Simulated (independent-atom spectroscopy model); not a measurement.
## X-ray fluorescence of Mn₃IrN

Material: Mn₃IrN, density 10.283 g/cm³ (from a cell in the Crystallography Open Database). Calculated with the Sherman equation for a thick sample under monochromatic light: primary fluorescence only, ideal detector. Only a fixed set of main lines is modelled (Kα, Kβ; from Sc Lℓ, Lη, Lα, Lβ1-4,6,15, Lγ1-3; from Gd Mα and Mβ, which are rough), and Siegbahn partners within 80 eV are merged at their weighted mean. Lines under 1 keV or 0.3 % are left out.

Conditions: 8.048 keV photons, incidence 30°, take-off 60° from the surface.

```
energy (keV)  assignment  relative intensity  depth (μm)
       1.979    Ir Mα1,2                 1.3        0.53
       2.052       Ir Mβ                0.53        0.52
       5.895    Mn Kα1,2               100.0         1.3
       6.490    Mn Kβ1,3                14.6         1.5
```

The depth is the 1/e sampling depth of each line in this geometry.

No peak is listed for N: its lines are not excited, lie outside the range or fall under the cut.
